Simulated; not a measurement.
AgW:
```yaml
crystal:
  lattice:
    - [2.65981, 0.00000, 0.00000]
    - [0.00000, 2.65981, 0.00000]
    - [0.00000, 0.00000, 4.48255]
  atoms:
    - { symbol: Ag, position: [0.00000, 0.00000, 0.00000] }
    - { symbol: W, position: [0.50000, 0.50000, 0.50000] }
```

Relaxed with PBEsol. Special points in fractions of this cell's reciprocal vectors: Γ (0.000, 0.000, 0.000); X (0.000, 0.500, 0.000); M (0.500, 0.500, 0.000); Z (0.000, 0.000, 0.500); R (0.000, 0.500, 0.500); A (0.500, 0.500, 0.500).

Question: List the band energies nearest the Fermi level at these points for DFT-PBEsol with PAW potentials.

Answer: In eV from the Fermi level; about four levels below and three above (degenerate sets whole), none deeper than 8.9 eV; points with the same levels are listed once.

```tsv
k	below	above
Γ	-3.46 -3.40 -2.64 -0.01	3.00 3.00 4.78
X	-4.41 -3.97 -3.51 -2.31	0.49 1.16 3.08
M	-6.48 -6.48 -6.40 -2.46 -2.20	0.24 0.24 2.10
Z	-4.16 -4.16 -3.70 -3.39 -1.74	2.26 2.26 4.75
R	-4.11 -2.86 -1.49 -0.60	0.23 1.50 1.99
A	-4.31 -2.49 -2.49 -2.46	1.11 7.36 7.66
```

Space group P4/mmm (L1₀ or tetragonal B2). The start of the workflow was typed in or built on a structure type; neither database checked (COD, Materials Project) lists it. Symmetry was held in the PBEsol relaxation. The shear constant C66 comes out slightly negative (about -7 GPa), which hints at a mechanical instability, though small shear constants of metals are sensitive to k-mesh and smearing. No spin polarisation was allowed. Its formation energy is positive at this level, so this hypothetical compound is unstable against separation into the elements. Scalar-relativistic: spin–orbit coupling is off unless named, which matters more the heavier the elements.

Potentials: the later of the program's two PAW sets.
